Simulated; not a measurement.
AgPt2:
```xyz
3
Lattice="4.5378 0.0000 0.0000 -2.2689 3.9299 0.0000 0.0000 0.0000 26.0000" Properties=species:S:1:pos:R:3 pbc="T T F"
Ag     0.0000     0.0000    13.0000
Pt     0.0000     2.6199    13.0000
Pt     2.2689     1.3100    13.0000
```
The layer is periodic in x and y and isolated along z.

Relaxed with r²SCAN+D4.

### Question
All from plane-wave PAW r²SCAN+D4, unless another level is named. Give the electronic character.

### Answer
metallic.

### Question
What about the work function?

### Answer
6.38 eV.

Space group P6/mmm. The layer was typed in or built on a layer type; whether it exists free-standing was not checked. It is flat by the symmetry kept. Symmetry was held in the r²SCAN+D4 relaxation; its stability against distortions is not shown here. The run is not spin-polarised. The pairwise dispersion correction was not fitted to metals. Scalar-relativistic: spin–orbit coupling is off unless named, which matters more the heavier the elements.

Potentials: the later of the program's two PAW sets.
